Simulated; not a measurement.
Input file for the unnamed code:

Unnamed-code input:
```yaml
crystal:
  lattice:
    - [1.9058092984, 1.1003195115, 3.5916862685]
    - [-1.9058092984, 1.1003195115, 3.5916862685]
    - [0.0, -2.2006390229, 3.5916862685]
  atoms:
    - { symbol: As, position: [0.2264117787, 0.2264117787, 0.2264117787] }
    - { symbol: As, position: [0.7735882213, 0.7735882213, 0.7735882213] }
kpoints:
  mp_grid: { grid: [13, 13, 13] }
basis: { xc_grid: 2 }
hamiltonian:
  xc: pbe
  pseudopotentials: { kind: paw }
scf:
  occupations: { method: gaussian, width: 0.05 }
relax:
  f_tol: 0.01
  max_steps: 60
  cell: { stress_tol: 0.008 }
output: { eigenvalues: true }
```

Output (shortened):

```
Relaxation: its limit of steps is 60 (relax.max_steps)
Pseudopotentials: kind: paw
Pseudopotential: As, paw, valence charge 15
Functional definition: PBE
Crystal: 2 atoms, lattice volume = 45.191 Å³
Basis set: ecut = 420 eV, 901 PW (Γ), exchange–correlation on 60×60×60 points (8 copies of the dense FFT grid, shifted against one another)
Bands: 19, of which v1, the nominal top of the filled ones, is band 15 counted from 1 (14 counted from 0)
Symmetry: 12 space group operations
Space group: R-3m (ITA 166), of the structure as read, at distance tolerance 3.6e-5 Å
k-points: 231 of 2197
Initial wavefunctions: pseudopotential atomic-orbital guess
Eigensolver: davidson
Functional: x = pbe(κ = 0.804, μ = 0.2195149727645171), c = pbe(β = 0.06672455060314922)
all-band conjugate gradients solve this SCF's bands
the last iteration of the SCF fills more bands at one k-point than at another …
SCF 1 converged in 6 iterations: F = -9712.273769 eV  dr2 = 4.22e-10
relax step   1: F+E_penalty+E_count = -9712.27376887 eV  Δ(F+E_penalty+E_count) = +0.000e0 eV  max|allowed force component| = 7.078e-3 eV/Å  Δτ_max = 0.0000 Å  P = +0.061 GPa  Ω = 45.191 Å³  (6 SCF iters, dr2 threshold 1.00e-7 eV, accepted)
density extrapolation: transplant  |δρ|_rms = 2.230e-2 e/Å³  SAD shift = 1.866e-3 e/Å³
Crystal: 2 atoms, lattice volume = 45.246 Å³
Initial density: handed on by an earlier stage of this run
Initial wavefunctions: those handed on with the density
the last iteration of the SCF fills more bands at one k-point than at another …
SCF 2 converged in 6 iterations: F = -9712.273770 eV  dr2 = 2.24e-13
relax step   2: F+E_penalty+E_count = -9712.27377016 eV  Δ(F+E_penalty+E_count) = -1.289e-6 eV  max|allowed force component| = 2.251e-3 eV/Å  Δτ_max = 0.0000 Å  P = -0.016 GPa  Ω = 45.246 Å³  energy of the carried Pulay correction = -7.450e-6 eV  (6 SCF …
density extrapolation: transplant  |δρ|_rms = 2.227e-2 e/Å³  SAD shift = 5.291e-4 e/Å³
Crystal: 2 atoms, lattice volume = 45.240 Å³
the last iteration of the SCF fills more bands at one k-point than at another …
SCF 3 converged in 7 iterations: F = -9712.273772 eV  dr2 = 4.03e-16
relax step   3: F+E_penalty+E_count = -9712.27377191 eV  Δ(F+E_penalty+E_count) = -1.752e-6 eV  max|allowed force component| = 1.077e-3 eV/Å  Δτ_max = 0.0001 Å  P = -0.001 GPa  Ω = 45.240 Å³  energy of the carried Pulay correction = -6.707e-6 eV  (7 SCF …
Crystal: 2 atoms, lattice volume = 45.240 Å³
Initial wavefunctions: pseudopotential atomic-orbital guess (no wavefunctions were taken with the density)
the last iteration of the SCF fills more bands at one k-point than at another …
SCF 4 converged in 8 iterations: F = -9712.273779 eV  dr2 = 1.29e-19
relax step   4: F+E_penalty+E_count = -9712.27377888 eV  Δ(F+E_penalty+E_count) = -6.967e-6 eV  max|allowed force component| = 1.078e-3 eV/Å  Δτ_max = 0.0000 Å  P = -0.001 GPa  Ω = 45.240 Å³  stress off target by 2.89e-3 GPa  SCF on the basis re-selected at …
SCF converged after 8 iterations
Stability not checked: this state was not tested for a lower state beside it, because too few of the mixer's solves of this state at the end of the SCF gave a …
Free energy (F): -9712.273779 eV
Harris-Foulkes:  -9712.273779 eV  (|F-HF|=0.00e0)
Internal energy: -9712.273754 eV  (E = F + TS)
E sigma→0 (E₀):  -9712.273767 eV
Entropy (-TS):   -0.000025 eV (-0.012 meV/atom)
Fermi energy:    10.039482 eV
--- Per-component energies (eV) ---
  E_band       = -487.212938
  E_kinetic    = 203.974870
  E_local      = -3429.544040  (includes V_loc(G=0)·N_el)
  E_nonlocal   = -1341.531395
  E_hartree    = 1885.785616
  E_xc         = -158.036666
  E_vxc        = -157.840323  (∫ρ·V_xc dr)
  E_paw        = -3669.043688  (= ΣΔE_a)
  E_vpaw       = 466.156701  (= ΣTr[D̂ρ^β])
  E_aug_tail   = 0.000016  (compensation charges beyond the density's cutoff)
  E_ewald      = -3203.878467
  E_smearing   = -0.000025  (= −TS)
  E_closure    = 0.000000  (closes the sum)
  Σ components = -9712.273779   (vs F -9712.273779, Δ=0.00e0)
--- Forces (eV/Å), atoms counted from 1 ---
  atom   1  As     0.00000000     0.00000000    -0.00107812
  atom   2  As     0.00000000     0.00000000     0.00107812
  max |Σ_I F_I| component: 5.78e-19 eV/Å
--- Stress (GPa, compression-positive) ---
       -0.002886       0.000000       0.000000
        0.000000      -0.002886       0.000000
        0.000000       0.000000       0.002658
  P = ⅓ Tr σ = -0.0010 GPa (-0.010 kbar)
  The stress holds the Pulay correction. Without it, at fixed plane waves, as pw.x and ABINIT print it: P = -0.0226 GPa
  The stress includes an estimate of the error left by incomplete SCF convergence (largest component 0.0000 GPa).
--- Band table (eV; the first three rows and the last of 231) ---
  k-point 0: bands = ["-26.2604", "-26.2604", "-26.2224", "-26.2224", "-26.1907", "-26.1624", "-26.1624", "-26.1484", "-26.1216", "-26.1216", "-4.6591", "3.8828", "7.5581", "8.0879", "8.0879", "11.6160", "12.7944", "12.7944", "16.9404"]
  k-point 1: bands = ["-26.2599", "-26.2589", "-26.2219", "-26.2213", "-26.1904", "-26.1631", "-26.1624", "-26.1494", "-26.1228", "-26.1222", "-4.5832", "3.6482", "7.6010", "8.0013", "8.0282", "11.7811", "12.6188", "12.7423", "16.3722"]
  k-point 2: bands = ["-26.2585", "-26.2545", "-26.2203", "-26.2181", "-26.1896", "-26.1652", "-26.1626", "-26.1524", "-26.1263", "-26.1242", "-4.3568", "3.0118", "7.5022", "7.8745", "8.0793", "11.7704", "12.3774", "12.5476", "15.7935"]
  k-point 230: bands = ["-26.2510", "-26.2500", "-26.2184", "-26.2179", "-26.1873", "-26.1645", "-26.1639", "-26.1517", "-26.1334", "-26.1327", "-3.4284", "0.2274", "7.3412", "8.1438", "9.8864", "10.5906", "11.0868", "12.4190", "17.7374"]
  band table: 19 of 19 bands, residual norms ≤ 1.0e-3 eV
--- Relaxed structure (3 steps of the walk, 3 accepted, 1 SCFs on fresh bases) ---
  F+E_penalty+E_count = -9712.27377888 eV   max|allowed force component| = 1.078e-3 eV/Å   (the final SCF, on the basis selected at the relaxed cell)
to start a new deck from the relaxed geometry:
  cell:  # Å, volume = 45.2398 Å³
    - [1.9061041232370972, 1.100489728671073, 3.59448626611008]
    - [-1.9061041232370972, 1.100489728671073, 3.59448626611008]
    - [0.0, -2.200979457292108, 3.5944862661254002]
  atoms:
    - { symbol: As, position: [0.22640706478076306, 0.22640706478076306, 0.22640706478076306] }
    - { symbol: As, position: [0.7735929352192369, 0.7735929352192369, 0.7735929352192369] }
```

Cost: very roughly 40 core-seconds on shared cores.

The PBE relaxation kept the symmetry of its start. Spin–orbit coupling is left out wherever it is not named.

Potentials: the later of the program's two PAW sets.

The unnamed code is a plane-wave DFT program.
